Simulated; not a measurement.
MgS$_{2}$:
```
MgS2
1.0
    3.25717     2.05530     0.00000
   -3.25717     2.05530     0.00000
   -2.19658     0.00000     4.50606
Mg S
1 2
Direct
  0.50000   0.50000   0.50000
  0.94213   0.05787   0.76907
  0.05787   0.94213   0.23093
```

Relaxed with PBEsol.

Task: Give charges and volumes of the independent atoms from Bader basins, the unnamed program at the PBEsol level (PAW).

Result: 

| atom | Bader charge (e) | Bader volume (Å³) |
|---|---|---|
| Mg1 | +1.65 | 6.1 |
| S2 | -0.82 | 27.1 |

Space group C2/m. The workflow started from a Materials Project entry (that database holds measured and hypothetical structures alike); the Crystallography Open Database copy checked does not list it. Whether it is the stable phase at ambient conditions was not checked. The cell was relaxed with PBEsol under the symmetry of its start; its stability against distortions is not shown here.

Potentials: the later of the program's two PAW sets.
